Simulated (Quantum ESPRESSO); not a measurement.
```
CELL_PARAMETERS angstrom
      8.05396     0.00000     0.00000
     -4.02698     6.97493     0.00000
      0.00000     0.00000     4.51035
ATOMIC_POSITIONS crystal
  La 0.66667 0.33333 0.75000
  La 0.33333 0.66667 0.25000
  Br 0.61345 0.70020 0.75000
  Br 0.38655 0.29980 0.25000
  Br 0.91325 0.61345 0.25000
  Br 0.08675 0.38655 0.75000
  Br 0.29980 0.91325 0.75000
  Br 0.70020 0.08675 0.25000
```
The geometry is a computed Materials Project entry, not a measured one. It is LaBr3 in P6₃/m; whether this form has been observed was not checked. Stability against distortions was not tested. The run has no spin polarisation.

A lattice sum over point charges, one formal value an element (La +3, Br -1), with no Sternheimer factor, costs far less than a self-consistent run. Taken along the main axis of each site's self-consistent tensor, it gives:

```csv
site,"V along that axis, point charges (a.u.)"
"La (atoms 1, 2)",0.007
"Br (atoms 3, 4, 5, 6, 7, 8)",-0.022
```

Problem. How do the values of the PAW reconstruction of the field gradient on a scalar-relativistic PBE ground state (a modified build of Quantum ESPRESSO, JTH datasets) compare?

Solution. 
```json
[
 {"site": "La", "Vzz, PAW (a.u.)": "-0.444", "PAW over point charges": "-64"},
 {"site": "Br", "Vzz, PAW (a.u.)": "-0.916", "PAW over point charges": "41"}
]
```
Along that axis the sign differs on La.  Cores are frozen. Against all-electron runs on small test molecules, this scheme's |Vzz| missed by −5 % on Br. La had no test against all-electron runs. Spin–orbit coupling is left out, a limit on La.
